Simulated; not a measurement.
**Li in Mn3PdN**

Computed with DFT PBE+D3(BJ), scalar-relativistic, plane waves, PAW.

Settings: cutoff 420 eV, Γ-centred mesh 8×8×8 on the computed 5-atom cell, Gaussian smearing of 0.10 eV; collinear spin from starting moments 3.22 3.22 3.22 0.46 0 μB for the host; each changed cell takes a mesh and smearing chosen by its own gap and starts from the host's moments or customary ones, or runs without spin. Cells and atoms are relaxed to the nearest stationary point that keeps the symmetry of their start (forces under 0.02 to 0.04 eV/Å, stress under 0.1 to 0.2 GPa); energies are at zero smearing, without zero-point or thermal terms.

Relaxed host (gap on the mesh 0 eV):

```xyz
5
Lattice="3.8902 0.0000 0.0000 0.0000 3.8902 0.0000 0.0000 0.0000 3.8902" Properties=species:S:1:pos:R:3 pbc="T T T"
Mn    0.0000    1.9451    1.9451
Mn    1.9451    0.0000    1.9451
Mn    1.9451    1.9451    0.0000
Pd    0.0000    0.0000    0.0000
N     1.9451    1.9451    1.9451
```

Cases: (1) 3 Li in a 1×1×1 repeat of the cell, at (0.000 0.000 0.500), (0.500 0.000 0.000), (0.000 0.500 0.000) in fractions of that repeat, 1.95 Å from the nearest atom of the relaxed host.

Problem. Give the energy per Li taken from Li metal (negative: uptake is favourable), the mean voltage, the swelling and the final surroundings.

Solution.
| case | formula | energy per Li (eV) | mean voltage (V) | ΔV (%) | principal strains (%) | nearest host atoms of the first Li | gap (eV) | moment (μB/cell) |
| --- | --- | --- | --- | --- | --- | --- | --- | --- |
| 1 | Li3Mn3PdN | 1.98 | -1.98 | +55.4 | +15.8 +15.8 +15.8 | 6 (MnPd) from 2.25 Å | 0 | 9.6 |

Each ion keeps what symmetry its start has, so a lower place off a symmetric site can be missed, above all for H. A semilocal functional without a U can close the gap of a host with open d shells.

Voltages count 1 electron per Li and hold for the ions inside the host, not for its break-up into other phases.

Relaxed structure of case 1:

```yaml
crystal:
  lattice:
    - [4.50582, 0.00000, 0.00000]
    - [0.00000, 4.50582, 0.00000]
    - [0.00000, 0.00000, 4.50582]
  atoms:
    - { symbol: Mn, position: [0.00000, 0.50000, 0.50000] }
    - { symbol: Mn, position: [0.50000, 0.00000, 0.50000] }
    - { symbol: Mn, position: [0.50000, 0.50000, 0.00000] }
    - { symbol: Pd, position: [0.00000, 0.00000, 0.00000] }
    - { symbol: N, position: [0.50000, 0.50000, 0.50000] }
    - { symbol: Li, position: [0.00000, 0.00000, 0.50000] }
    - { symbol: Li, position: [0.50000, 0.00000, 0.00000] }
    - { symbol: Li, position: [0.00000, 0.50000, 0.00000] }
```

The state reached may not be the lowest one. The program reads another magnetic order as possibly lower. Moments started parallel, and an antiferromagnetic order may lie lower. An atom lies near a switch of its D3 coefficient C6 between reference coordination numbers, so the dispersion energy changes steeply there and can make or shift the minimum. In Li3Mn3PdN a bond of the host changes by more than 0.6 Å or the volume by a third: the framework has rearranged or swollen or shrunk strongly, and the figure may no longer describe a topotactic step.

Cost: 2 runs of about 3.2 core-minutes in all, on Arm Neoverse V2 (shared hosts).